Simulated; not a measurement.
**rocksalt-structured AuS**

Computed with an electronic-structure code (plane waves, PAW, 420 eV cutoff): PBE, scalar-relativistic, no spin polarisation, 12×12×12 k-mesh, Gaussian smearing of 0.05 eV. The datasets are the program's generated set soft_2.

```
Au S
1.0
     0.00000    2.63182    2.63182
     2.63182    0.00000    2.63182
     2.63182    2.63182    0.00000
Au S
1 1
Direct
  0.50000 0.50000 0.50000
  0.00000 0.00000 0.00000
```

This is a trial structure made by placing the elements on a prototype's sites, so it needn't be the stable form.

The run above is the reference. The same cell was run again with other input settings; several of them aren't fit for production, so the rows show the settings' effect and aren't properties of the material.

| keys changed | outcome | ΔE (meV/atom) | P (GPa) | gap on the mesh (eV) | cell moment (μB) | largest force component (eV/Å) | SCF iterations | rough core-seconds | new warnings |
| --- | --- | --- | --- | --- | --- | --- | --- | --- | --- |
| none (reference) | converged | 0.0 | 0.1 | metal | – | 0.000 | – | – | – |
| basis.ecutwfc: 420 → "22.0 Ry" | converged | 61.9 | 0.0 | metal | – | 0.000 | 6 | 1.3 | cutoff below recommended |
| scf.initial_density.chi_scale: 0.1; scf.occupations.width: 0.05 → null; scf.occupations.method: "gaussian" → "tetrahedron" | converged | -2.9 | 0.2 | metal | – | 0.000 | 7 | 2 | band table not solved further; tetrahedron derivatives may miss energy slope |
| scf.occupations.width: 0.05 → 0.025; scf.mixing.algorithm: "msr1"; scf.mixing.beta: 0.7 | converged | 0.1 | 0.1 | metal | – | 0.000 | 6 | 1.8 | – |
| scf.initial_density.chi_scale: 0.0; scf.convergence.dr2_threshold: 1e-08 | converged | 0.0 | 0.1 | metal | – | 0.000 | 7 | 2 | stress scf threshold loose |

These changes also left energy (to 0.1 meV/atom), pressure, gap, moment and forces as in the reference: scf.eigensolver.kind: "davidson"; basis.precision: "f64" | scf.eigensolver.kind: "davidson"; accuracy: "low" | scf.initial_density.chi_scale: 0.3.

ΔE is the energy with the smearing extrapolated to zero. It is left out where the change alters the Hamiltonian or the spin treatment. The varied runs start from atomic densities (corrected by the program's trained start where that serves), with the default search for lower states unless a row changes it.

**Question.** What happens with these changes: hamiltonian.hubbard: {"sites": [{"species": "Au", "l": "d", "u_eff": 8.0}], "double_counting": "fll"}?

**Answer.** outcome converged, P (GPa) 5.2, gap on the mesh (eV) metal, largest force component (eV/Å) 0.000, SCF iterations 6, rough core-seconds 3, new warnings filled band counts differ across k points.

**Question.** What happens with these changes: kpoints.mp_grid.grid: [12, 12, 12] → [8, 8, 8]; basis.ecutwfc: 420 → "25.7 Ry"?

**Answer.** outcome converged, ΔE (meV/atom) -5.9, P (GPa) 0.0, gap on the mesh (eV) metal, largest force component (eV/Å) 0.000, SCF iterations 6, rough core-seconds 0.8, new warnings cutoff below recommended.

Changing scf.initial_density.chi_scale only steers the path to self-consistency, so the energy stays within 0.5 meV/atom.

Of the reference: Scalar-relativistic only: spin–orbit splittings of the heavy atoms' levels are missing. The cell is a metal with an odd number of electrons, and spin polarisation wasn't tried.

Hardware for the timed runs behind this: 2 threads of Arm Neoverse V2. The hosts were shared, and the program was a development build.
